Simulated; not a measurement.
Given:

YN:
```
CELL_PARAMETERS angstrom
      0.00000     2.44791     2.44791
      2.44791     0.00000     2.44791
      2.44791     2.44791     0.00000
ATOMIC_POSITIONS crystal
  N  0.00000 0.00000 0.00000
  Y  0.50000 0.50000 0.50000
```

This is the r²SCAN-relaxed structure.

Problem. All from plane-wave PAW r²SCAN, unless another level is named. Estimate the Bader charges.

Solution. N -1.97, Y +1.97 e.

Space group Fm-3m (rock salt). The r²SCAN relaxation kept the symmetry of its start. The run is not spin-polarised.

Potentials: the later of the program's two PAW sets.
